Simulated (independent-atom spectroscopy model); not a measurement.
Data sheet for BaPrMn₂O₆ from an independent-atom model

Density 6.5 g/cm³ (from a DFT-relaxed cell); formula mass 484 g/mol; mass fractions Ba 28.4 %, Pr 29.1 %, Mn 22.7 %, O 19.8 %.

**Photoelectron survey.** Simulated without chemical shifts from Dirac-Slater cross sections, dipole angular factors and TPP-2M paths; analyser transmission is flat. The TPP-2M gap parameter is set to 0, which shortens the paths if the solid is an insulator. Listed are full shells bound by more than 14 eV, with kinetic energy above 150 eV and area above 1 % of the strongest (a doublet is listed only if both partners pass the cuts on binding and kinetic energy, and then whole if its stronger partner passes 1 %); Auger lines and the 2s levels of N, O and F are left out, and shallow levels are bands in real solids.

Conditions: photon energy 1253.6 eV, 60° between source and analyser.

Peaks as binding energy (eV) (assignment, relative intensity): 14.8 (Ba 5p3/2, 2.9), 17.0 (Ba 5p1/2, 1.4), 22.3 (Pr 5p, 4.9), 30.3 (Ba 5s, 1.5), 37.4 (Pr 5s, 1.7), 47.2 (Mn 3p, 22.3), 82.3 (Mn 3s, 9.7), 89.9 (Ba 4d5/2, 25.6), 92.6 (Ba 4d3/2, 17.7), 115.1 (Pr 4d, 53.7), 178.6 (Ba 4p3/2, 17.3), 192.0 (Ba 4p1/2, 8.2), 217.6 (Pr 4p3/2, 19.5), 236.3 (Pr 4p1/2, 9.1), 253.5 (Ba 4s, 6.9), 304.5 (Pr 4s, 7.5), 532.0 (O 1s, 99.9), 638.7 (Mn 2p3/2, 88.4), 649.9 (Mn 2p1/2, 45.0), 769.1 (Mn 2s, 31.2), 780.5 (Ba 3d5/2, 100.0), 795.7 (Ba 3d3/2, 67.0), 928.8 (Pr 3d5/2, 98.0), 948.3 (Pr 3d3/2, 64.3).

**X-ray fluorescence.** Simulated primary fluorescence of a thick homogeneous sample (Sherman equation, xraylib cascade cross sections); no secondary enhancement or detector response. Only a fixed set of main lines is modelled (Kα, Kβ; from Sc Lℓ, Lη, Lα, Lβ1-4,6,15, Lγ1-3; from Gd Mα and Mβ, which are rough), and Siegbahn partners within 80 eV are merged at their weighted mean. Lines under 1 keV or 0.3 % are left out.

Conditions: 22.163 keV photons, incidence 45°, take-off 45° from the surface.

```
energy (keV)  assignment  relative intensity  depth (μm)
       3.954       Ba Lℓ                0.60         3.0
       4.331       Ba Lη                0.32         3.7
       4.453       Pr Lℓ                 1.3         4.0
       4.465    Ba Lα1,2                20.9         4.0
       4.827      Ba Lβ1                15.1         4.8
       4.897    Ba Lβ3,4                10.6         5.0
       4.929       Pr Lη                0.67         5.0
       5.031    Pr Lα1,2                42.4         5.3
       5.157   Ba Lβ2,15                 4.7         5.6
       5.489      Pr Lβ1                19.5         4.0
       5.497      Pr Lβ4                 4.6         4.1
       5.531      Ba Lγ1                 2.1         4.1
       5.593      Pr Lβ3                 7.3         4.2
       5.804    Ba Lγ2,3                 1.9         3.8
       5.851   Pr Lβ2,15                 5.1         3.9
       5.895    Mn Kα1,2               100.0         4.0
       6.327      Pr Lγ1                 2.6         3.2
       6.490    Mn Kβ1,3                10.1         3.0
       6.610    Pr Lγ2,3                 1.7         2.5
```

The depth is the 1/e sampling depth of each line in this geometry.

**Electron-excited X-ray lines.** Calculated thin-foil intensities (RBEB ionisation, xraylib yields and rates) for an ideal detector. Only a fixed set of main lines is modelled (Kα, Kβ; from Sc Lℓ, Lη, Lα, Lβ1-4,6,15, Lγ1-3; from Gd Mα and Mβ, which are rough), and Siegbahn partners within 80 eV are merged at their weighted mean. Lines under 0.5 % are left out.

Conditions: 120 keV beam, spectrum up to 20 keV.

| energy (keV) | assignment | relative intensity |
| --- | --- | --- |
| 0.525 | O Kα1,2 | 100.0 |
| 0.556 | Mn Lℓ | 5.6 |
| 0.568 | Mn Lη | 1.6 |
| 0.637 | Mn Lα1,2 | 42.0 |
| 0.648 | Mn Lβ1 | 13.0 |
| 0.720 | Mn Lβ3,4 | 2.6 |
| 3.954 | Ba Lℓ | 1.1 |
| 4.453 | Pr Lℓ | 1.1 |
| 4.465 | Ba Lα1,2 | 27.9 |
| 4.827 | Ba Lβ1 | 12.4 |
| 4.897 | Ba Lβ3,4 | 4.9 |
| 5.031 | Pr Lα1,2 | 28.4 |
| 5.157 | Ba Lβ2,15 | 4.4 |
| 5.489 | Pr Lβ1 | 12.5 |
| 5.497 | Pr Lβ4 | 1.9 |
| 5.531 | Ba Lγ1 | 2.0 |
| 5.593 | Pr Lβ3 | 2.8 |
| 5.804 | Ba Lγ2,3 | 1.1 |
| 5.851 | Pr Lβ2,15 | 4.7 |
| 5.895 | Mn Kα1,2 | 61.5 |
| 6.327 | Pr Lγ1 | 2.1 |
| 6.490 | Mn Kβ1,3 | 8.2 |
| 6.610 | Pr Lγ2,3 | 1.1 |

**X-ray optical constants.** Computed refractive index n = 1 − δ + iβ (Henke tables, independent atoms, no near-edge structure). The attenuation length counts photoabsorption alone, and no critical angle is given where β exceeds 0.3 δ.

```tsv
hν (eV)	δ	β	attenuation length (μm)	critical angle (°)
84	5.107e-02	2.630e-02	0.0447	–
392.4	4.101e-03	9.808e-04	0.256	5.19
396	4.025e-03	9.607e-04	0.259	5.14
414	3.669e-03	8.690e-04	0.274	4.91
1740	3.646e-04	1.006e-04	0.564	1.55
2984.3	1.277e-04	1.557e-05	2.12	0.916
7920	1.850e-05	2.319e-06	5.37	0.349
12398.4	7.763e-06	4.514e-07	17.6	0.226
17479.3	3.895e-06	1.239e-07	45.5	0.160
```

The total electron density is 1.72 per Å³.
